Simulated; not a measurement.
SrO:
```
SrO
1.0
    0.00000     2.53224     2.53224
    2.53224     0.00000     2.53224
    2.53224     2.53224     0.00000
Sr O
1 1
Direct
  0.50000   0.50000   0.50000
  0.00000   0.00000   0.00000
```

x, y and z are the axes in which the lattice vectors are written.

Give the high-frequency dielectric tensor and the Born effective charge tensors of the independent atoms from DFPT, LDA in a plane-wave PAW code.


ε∞:
```
3.87  0.00  0.00
0.00  3.87  0.00
0.00  0.00  3.87
```
Z* of atom 1 (Sr), rows: field, columns: displacement, in e:
```
2.47  0.00  0.00
0.00  2.47  0.00
0.00  0.00  2.47
```
Z* of atom 2 (O), rows: field, columns: displacement, in e:
```
-2.47   0.00   0.00
 0.00  -2.47   0.00
 0.00   0.00  -2.47
```


Space group Fm-3m (rock salt). The cell was relaxed with LDA under the symmetry of its start; phonons on a q-mesh show no instability. Spin–orbit coupling is left out wherever it is not named.

Potentials: the later of the program's two PAW sets.
